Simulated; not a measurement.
Tl (hcp (Mg type)), relaxed and computed with several functionals (plane waves, PAW).

```
functional  a (Å)  c (Å)  V (Å³/atom)
----------  -----  -----  -----------
LDA         3.389  5.478        27.25
r²SCAN      3.523  5.599        30.08
r²SCAN+D4   3.501  5.574        29.58
PBE+D3(BJ)  3.494  5.589        29.55
PBEsol      3.461  5.512        28.59
```

All cells were relaxed under the symmetry of their starts (and spin orders); stability against distortions was not tested throughout. Scalar-relativistic: spin–orbit coupling is off unless named, which matters more the heavier the elements.

Potentials: the earlier of the program's two PAW sets. The files were generated under PBE; for other functionals the program regenerates the frozen cores, and for LDA and PBEsol the local potential too.

The program is a plane-wave DFT code.
